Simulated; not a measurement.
Co₃W in space group P6_3/mmc (No. 194; Co on 6h, W on 2c) at seven volumes, plane-wave PAW PBEsol, shape and atoms relaxed at each. One row is withheld.

```csv
V (Å³/atom),P (GPa)
10.145,35.74
10.479,?
10.814,9.96
11.148,0.00
11.483,-8.45
11.817,-15.64
12.152,-21.73
```

Q: Fit the shown pressures and predict the withheld one.

A: P = (3/2)B₀(x^(7/2) − x^(5/2))[1 + (3/4)(B′ − 4)(x − 1)] with x = (V₀/V)^(2/3). Least squares on the six rows gives V₀ = 11.148 Å³/atom, B₀ = 306 GPa, B′ = 4.52. At V = 10.479, x = 1.0421 and P = 21.79 GPa. The run itself gave 21.77 GPa.

The workflow started from a Materials Project entry (that database holds measured and hypothetical structures alike); the Crystallography Open Database files this formula in space group No. 194, but the cells were not matched. Its standing as an ambient phase is unchecked. Symmetry was held in the PBEsol relaxation, as lowered by the spin order; its stability against distortions is not shown here. Spin order: parallel Co moments of about 0.31 μB at zero pressure, with small opposite ones on W, the only order run, not a proven ground state. The Co moments shrink on compression and are gone at the smallest volume, so the fit spans magnetic and non-magnetic states. Spin–orbit coupling is left out wherever it is not named.

Potentials: the later of the program's two PAW sets.
